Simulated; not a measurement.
BiTe at a changed volume — 209Bi NMR of the central transition

Cell: a structure deposited in the COD, relaxed with PBE at fixed cell and then changed (volume scaled by 0.94, ions relaxed).

Space group P-3m1 (No. 164); a = 4.3317, c = 23.5590 Å, γ = 120.00°.

```csv
site,Wyckoff,site symmetry,x,y,z
Bi1,2c,3m.,0.0000,0.0000,0.1238
Bi3,2d,3m.,0.3333,0.6667,0.2922
Bi5,2d,3m.,0.6667,0.3333,0.4638
Te7,2d,3m.,0.3333,0.6667,0.0504
Te9,2d,3m.,0.6667,0.3333,0.2084
Te11,2c,3m.,0.0000,0.0000,0.3663
```

One atom of each set is listed.

All values are calculated (DFT, PBE, plane waves and PAW, scalar-relativistic, 420 eV cutoff, Γ-centred 11×11×2 k-points, Fermi–Dirac smearing 0.05 eV), not measured.

209Bi has I = 9/2 and Q = -516.0 mb (Pyykkö 2018); at 14.1 T its Larmor frequency is ν₀ = 98.2 MHz (from the bare nuclear moment; shielding lowers the observed one by a per cent or two). Only the quadrupole interaction is simulated: positions count from each site's isotropic chemical shift, and shift anisotropy, dipolar and J coupling are left out.

Simulated pattern of one Bi site (static powder, Gaussian broadening 40 kHz):

offset (kHz), height and a bar:
```
   -528.6          5 
   -491.9         79 ########################
   -455.2        100 ##############################
   -418.5         64 ###################
   -381.8         51 ###############
   -345.0         45 #############
   -308.3         41 ############
   -271.6         38 ###########
   -234.9         36 ##########
   -198.2         35 ##########
   -161.4         33 #########
   -124.7         33 #########
    -88.0         33 #########
    -51.3         32 #########
    -14.6         31 #########
     22.2         26 #######
     58.9         27 #######
     95.6         29 ########
    132.3         32 #########
    169.0         36 ##########
    205.8         45 #############
    242.5         71 #####################
    279.2         56 ################
    315.9          4
```

Q: Which |C_Q| and η does the pattern imply?

A: The pattern spans 760 kHz before broadening and its centre of gravity is at -146 kHz, which fixes P_Q; the places of the horns and steps fix η. That gives P_Q = 102 MHz, |C_Q| = 102 MHz and η = 0.00, the values that the calculation gives site Bi5 (3 Bi at 3.03 Å, 3 Te at 3.39 Å). The other sites have |C_Q| = 26.7, 49.7 MHz. The sign of C_Q can't be read from the pattern.

An axis of threefold or higher order runs through Bi5, so V_zz lies along it and η is zero.

Spin–orbit coupling is left out, which by the program's warning shifts gradients at and beside heavy atoms such as Bi by some per cent, and by up to a factor of two. Newer work puts Q(²⁰⁹Bi) near −420 mb, which would lower these couplings by about a fifth. With a gap of 0.20 eV under a smearing of 0.05 eV the band edges are partly filled, so small gradients can hang on the smearing and the k-mesh. At this changed cell the PBE pressure is 5 GPa.

The relaxation (4 steps) took 75 s of wall time (4.5 min of CPU time) and 2 GiB at its peak, on 4 threads of Intel Xeon Platinum 8259CL CPU @ 2.50GHz (Skylake/Cascade Lake) (x86_64; 16 cores open to the job, memory cap 8.0 GiB, no GPU), a shared host with a load of 0.4 a core.
